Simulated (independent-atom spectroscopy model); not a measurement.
# Ion backscattering of SrTl₂Pd

Material: SrTl₂Pd, density 9.929 g/cm³ (from a cell in the Crystallography Open Database). Simulated ion backscattering from a thin film (Rutherford cross sections with L'Ecuyer screening, mean atomic weights, no energy loss or resonances); ideal resolution, and atoms about as light as the ion give no peak.

Conditions: 2.3 MeV ⁴He ions, scattering angle 170°.

```
energy (keV)  assignment  relative intensity  kinematic factor  cross section (b/sr)
        1918          Sr                11.1            0.8340                  1.42
        1981          Pd                16.2            0.8612                  2.08
        2128          Tl               100.0            0.9252                  6.42
```

Task: How do the shares of the listed intensity compare with the atomic fractions?

Result: Tl: 78.6 % of the intensity, 50.0 % of the atoms; Pd: 12.7 % of the intensity, 25.0 % of the atoms; Sr: 8.7 % of the intensity, 25.0 % of the atoms. The Rutherford cross section grows roughly as Z².
